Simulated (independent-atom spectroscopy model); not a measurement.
Calculated: specular X-ray reflectivity by Parratt recursion with Névot-Croce roughness and Henke factors; no beam divergence or background; θ is the grazing angle of incidence, not 2θ. Photon energy 10000 eV (λ = 1.2398 Å).

Q: A film of ZrO₂ lies on Si (density 2.33 g/cm³, roughness 0.89 nm). What thickness, density and surface roughness give this curve?

```csv
θ (°),log₁₀ R
0.1,-0.01
0.15,-0.02
0.2,-0.10
0.25,-0.31
0.3,-0.77
0.35,-1.60
0.4,-2.48
0.45,-2.15
0.5,-2.13
0.55,-2.39
0.6,-2.90
0.65,-3.53
0.7,-3.42
0.75,-3.25
0.8,-3.33
0.85,-3.61
0.9,-4.08
0.95,-4.46
1,-4.34
1.05,-4.25
1.1,-4.36
1.15,-4.64
1.2,-5.05
1.25,-5.31
1.3,-5.26
1.35,-5.25
1.4,-5.37
1.45,-5.64
1.5,-5.98
1.55,-6.20
1.6,-6.23
1.65,-6.28
1.7,-6.42
1.75,-6.67
1.8,-6.96
1.85,-7.17
1.9,-7.26
1.95,-7.36
2,-7.53
2.05,-7.77
```

A: The curve was made with thickness 11.7 nm, density 5.08 g/cm³ and roughness 0.72 nm. In a fit the fringe spacing fixes the thickness, the fringe contrast, and the critical angle where the film's is the higher one, the density, and the decay at high angle the roughness. Three successive clear minima on this grid, from 0.65° to 1.25°, give λ/(2Δsin θ) ≈ 12 nm without a refraction correction.
